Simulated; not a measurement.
**Computed properties of GdS2**

```
CELL_PARAMETERS angstrom
0.00000 3.94100 3.94100
3.94100 0.00000 3.94100
3.94100 3.94100 0.00000
ATOMIC_POSITIONS crystal
Gd 0.50000 0.50000 0.50000
Gd 0.75000 0.75000 0.75000
S 0.12500 0.12500 0.12500
S 0.62500 0.12500 0.12500
S 0.12500 0.12500 0.62500
S 0.12500 0.62500 0.12500
```

Atom numbers follow the list: Gd1, Gd2, S3, S4, S5, S6.

Conventional cell: a = 7.882 Å, b = 7.882 Å, c = 7.882 Å, α = 90.00°, β = 90.00°, γ = 90.00°. Gd (atom 1) has 12 S at 3.27 Å and 4 Gd at 3.41 Å as nearest neighbours. S (atom 3) has 6 S at 2.79 Å as nearest neighbours.

The cell is COD entry 4343635, as deposited and not checked against the literature; nothing was relaxed.

Semilocal functionals without a Hubbard term describe localised f shells poorly; where the shell is localised, the real material differs.

The magnetic state is the one reached from the start moments; no search over orders was made, so it needn't be the ground state.

Spin–orbit coupling is left out, though it moves levels of the heavy atoms by tenths of an eV or more.

Methods: DFT, PBE, all-electron LAPW, scalar-relativistic; DFT, PBE, PAW with the program's default frozen-core files, scalar-relativistic.

For LAPW: a Γ-centred 8×8×8 k mesh, Fermi–Dirac smearing of 0.05 eV, basis error target 1 meV/atom, spin-polarised from start moments Gd1 7, Gd2 7 μB. PAW takes a cutoff of 420 eV at this cell. The runs share mesh, smearing and spin set-up. Values come from LAPW unless marked.

| Property | Result |
| --- | --- |
| Density of states at the Fermi level (0.2 eV bin) | 5.37 states/eV per cell |
| Pressure at this cell | -0.49 GPa |
| Bader charges (from the PAW run) | Gd1 +1.36, S3 -0.68 e |
| Moment of the cell | 14.86 μB |
| Band gap | none: bands cross the Fermi level, a metal |
| Volume per atom | 137.7 bohr³ |

**Question.** Löwdin charges (with 0.33 e of the cell spilling out of the atomic basis, so their sizes and signs hang on that basis): what does the calculation give?

**Answer.** Gd1 0.46, S3 -0.15 e.

**Question.** Give the computed value. Moments in the spheres.

**Answer.** Gd1 7.31, S3 -0.02 μB.

Of two timed runs behind this (inputs of 6 atoms), the shorter took 23 s of wall time and the longer 53 s, on 2 threads (processor not recorded). The program was a development build.
